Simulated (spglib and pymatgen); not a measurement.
Space group I4/mmm (No. 139); a = 3.795 Å, b = 3.795 Å, c = 8.731 Å, α = 90.00°, β = 90.00°, γ = 90.00°

```json
[
 {"atom": "Nb", "site": "2a", "symmetry": "4/mmm", "x": "0.0000", "y": "0.0000", "z": "0.0000"},
 {"atom": "Ga", "site": "2b", "symmetry": "4/mmm", "x": "0.0000", "y": "0.0000", "z": "0.5000"},
 {"atom": "Ga", "site": "4d", "symmetry": "-4m2", "x": "0.0000", "y": "0.5000", "z": "0.2500"}
]
```

Q: List all atoms of the conventional cell.

A: 8 atoms, in fractional coordinates:

| atom | x | y | z |
|---|---|---|---|
| Nb | 0.0000 | 0.0000 | 0.0000 |
| Nb | 0.5000 | 0.5000 | 0.5000 |
| Ga | 0.0000 | 0.0000 | 0.5000 |
| Ga | 0.5000 | 0.5000 | 0.0000 |
| Ga | 0.0000 | 0.5000 | 0.2500 |
| Ga | 0.0000 | 0.5000 | 0.7500 |
| Ga | 0.5000 | 0.0000 | 0.2500 |
| Ga | 0.5000 | 0.0000 | 0.7500 |

The structure is the DFT-relaxed one (GGA, GGA+U or r2SCAN) of Materials Project entry mp-1973. (spglib and pymatgen; tolerance 0.01 Å.)
